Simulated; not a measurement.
MgZnO$_{2}$ in space group R-3m (No. 166; Mg on 3a, Zn on 3b, O on 6c), PBE (plane waves, PAW), all energies at zero smearing, with the estimated change up to a 700 eV cutoff added, with one set of potentials and settings (totals compare only within such a set). Cell of 4 atoms (1 Mg, 1 Zn, 2 O): -6380.710 eV.

```csv
element,reference phase,E (eV/atom)
Mg,"P6_3/mmc, 2 atoms in the cell",-1923.8026
Zn,"C2/m, 3 atoms in the cell",-3319.0295
O,"C2/m, 4 atoms in the cell, spin-polarised",-565.0000
```

Formation energy per atom, worked out: (-6380.710 − 1×(-1923.8026) − 1×(-3319.0295) − 2×(-565.0000))/4 = -1.970 eV/atom (-190 kJ per mol of atoms), at 0 K, without zero-point energy or fitted corrections.

The workflow started from a Materials Project entry (that database holds measured and hypothetical structures alike); the Crystallography Open Database copy checked does not list it. With Mg and Zn taken as one species the cell has the higher symmetry Fm-3m, so it may be an ordered model of a mixed-site phase. Its standing as an ambient phase is unchecked. The PBE relaxation kept the symmetry of its start; its stability against distortions is not shown here. The references are the lowest solids computed at this level, not always the standard phases (solids in place of the gases).

Potentials: the later of the program's two PAW sets.
